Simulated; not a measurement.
TaS2 (CdI2 type)

```xyz
3
Lattice="3.3672 0.0000 0.0000 -1.6836 2.9161 0.0000 0.0000 0.0000 5.9549" Properties=species:S:1:pos:R:3 pbc="T T T"
Ta     0.0000     0.0000     0.0000
S      0.0000     1.9440     1.5187
S      1.6836     0.9720     4.4361
```

This relaxed cell (volume V₀) is scaled evenly in all directions, its shape held. The atoms relax within the cell's symmetry.

The numbers are results of r2SCAN+rVV10 (plane waves to 500 eV, PAW, scalar-relativistic), not measurements. k mesh 16×16×8 (Γ-centred), Fermi-Dirac smearing 0.05 eV. Energies are smeared free energies. Stress and pressure are positive under compression. With the shape held, the modulus is that of even scaling; a crystal free to change shape is softer. Spin-orbit coupling is left out, though Ta is heavy. TaS2 is run without spin polarisation. TaS2 was relaxed with its symmetry unable to fall. The PAW data are the program's earlier set. ΔE is measured from the relaxed starting cell. The last digit holds for this mesh only.

```
V (Å³/atom)  ΔE (meV/atom)
-----------  -------------
18.321                14.2
18.613                 7.8
18.906            withheld
19.198                 0.8
19.490                 0.0
19.783                 0.8
20.075                 3.0
20.367                 6.7
20.660                11.5
```

Problem. Fit a third-order Birch-Murnaghan form (E₀, V₀, B₀, B₀′ free) to the given rows and predict ΔE at V = 18.906.

Solution. Least squares on the 8 given rows: ΔE = E₀ + (9V₀B₀/16)·y²·[2 + (B₀′ − 4)y], y = (V₀/V)^(2/3) − 1, with V₀ = 19.489 Å³/atom, B₀ = 58.24 GPa (160.2 GPa = 1 eV/Å³; the term in eV is multiplied by 1000), B₀′ = 4.35, E₀ = 0.00 meV/atom; root-mean-square residual 0.03 meV/atom. At 18.906 the fit gives 3.3 meV/atom; the calculation gives 3.4 meV/atom, so the interpolation is off by -0.1 (-2.9 %). For the pressure the fit gives 1.9 GPa against the computed 1.9 GPa.

(Under strain, the slope of the energy per volume gives the stress and its curvature an elastic modulus.)
